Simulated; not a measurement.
Each is relaxed and computed with DFT-r²SCAN with PAW potentials. Which is the only one with a gap?
A. KAs2Rh2, I4/mmm (K on 2a, As on 4e, Rh on 4d)
B. K2MgH4, I4/mmm (K on 4e, Mg on 2a, H on 4c, H on 4e)
C. La4H9, I4/mmm (La on 4e, La on 4c, H on 16m, H on 2a)
D. HfH2, I4/mmm (Hf on 2a, H on 4d)

B, K2MgH4, I4/mmm (K on 4e, Mg on 2a, H on 4c, H on 4e). K2MgH4: gap 4.03 eV (indirect); KAs2Rh2: metal; HfH2: metal; La4H9: metal. Standing as an ambient phase not checked: K2MgH4, I4/mmm (K on 4e, Mg on 2a, H on 4c, H on 4e); KAs2Rh2, I4/mmm (K on 2a, As on 4e, Rh on 4d); HfH2, I4/mmm (Hf on 2a, H on 4d); La4H9, I4/mmm (La on 4e, La on 4c, H on 16m, H on 2a). All cells were relaxed under the symmetry of their starts (and spin orders); stability against distortions was not tested throughout. Rows with no word on spin ran without spin polarisation. Spin–orbit coupling is left out wherever it is not named.

Potentials: the later of the program's two PAW sets.
